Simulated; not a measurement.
Ca2Nb2O6F: field gradients at two levels of theory

Cell: a structure deposited in the COD, ions relaxed with PBE at fixed cell.

```cif
data_Ca2Nb2O6F
_symmetry_space_group_name_H-M 'Fd-3m:1'
_symmetry_Int_Tables_number 227
_cell_length_a 10.4440
_cell_length_b 10.4440
_cell_length_c 10.4440
_cell_angle_alpha 90.000
_cell_angle_beta 90.000
_cell_angle_gamma 90.000
loop_
_atom_site_label
_atom_site_type_symbol
_atom_site_symmetry_multiplicity
_atom_site_Wyckoff_symbol
_atom_site_fract_x
_atom_site_fract_y
_atom_site_fract_z
Ca Ca 16 c 0.6250 0.6250 0.1250
Nb Nb 16 d 0.1250 0.1250 0.6250
O O 48 f 0.2039 0.5000 0.0000
F F 8 a 0.5000 0.5000 0.0000
```

One atom of each set is listed; the run and its k-mesh use a cell of 22 atoms with edges of 7.39, 7.39, 7.39 Å.

First run. Computed with an electronic-structure code: DFT, PBE, plane waves and PAW, scalar-relativistic, 420 eV cutoff, Γ-centred 6×6×6 k-points, Fermi–Dirac smearing 0.05 eV.

```
site  V_zz (10²¹ V/m²)     η
  Ca             -0.90  0.00
  Nb              9.27  0.00
   O              0.68  0.95
```

Second run. The same atoms and settings, except that the functional is r2SCAN and the cutoff is 500 eV.

Task: Given the first result, estimate the second.

Result: 

```tsv
site	V_zz	η	change of V_zz
Ca	-0.97	0.00	-0.07
Nb	8.89	0.00	-0.38
O	-0.73	0.91	–
```

The largest change of V_zz along a kept axis is on Nb, from 9.27 to 8.89. In per cent, |V_zz| changes by -4 on Nb (all sites that start above 2). On O the largest principal value lies along another axis in the second run, so the two V_zz can't be compared directly. Sites without a gradient aren't listed.

The run finds no gap above 0.1 eV (a metal, or nearly one), so the gradients can move by 10 % or more with the k-mesh. Without spin–orbit coupling (the program notes it for Nb) the gradients can shift by some per cent, and by up to a factor of two, as the program warns. Semilocal functionals can leave a metal where correlation in the d or f shell opens a gap in the real compound, and that would change the values at and beside Nb.

Timing: of two timed runs behind this (inputs of 22 atoms), the shorter needed 87 s of wall time and the longer 2.2 min, on 2 threads of Intel Xeon at 2.5 GHz (Skylake/Cascade Lake). Launch command: `dft run input.yaml --threads 2 --pin off --max-ram 5120MiB --backend cpu --events-out ev --progress --plain --runs-dir out`. The hosts were shared, and the program was a development build.
